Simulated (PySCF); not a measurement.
# HCl2OZr+ (SMILES [OH][Zr+]([Cl])[Cl]): values from several kinds of calculation

```
quantity                    value                    level  conditions
----------------------  ---------  -----------------------  ----------
highest occupied level  -14.05 eV  B3LYP/def2-TZVPD, PySCF         [1]
highest occupied level  -12.97 eV    PBE/def2-TZVPD, PySCF         [2]
highest occupied level  -16.66 eV  ωB97X/def2-TZVPD, PySCF         [2]
orbital gap               5.10 eV  B3LYP/def2-TZVPD, PySCF         [1]
orbital gap               3.52 eV    PBE/def2-TZVPD, PySCF         [2]
orbital gap              10.13 eV  ωB97X/def2-TZVPD, PySCF         [2]
```

[1] gas phase, geometry PBE0-D3(BJ)/def2-SVP. [2] gas phase, geometry B3LYP-D3(BJ)/def2-SVP.

Each value carries the errors of the level beside it; levels differ from row to row.
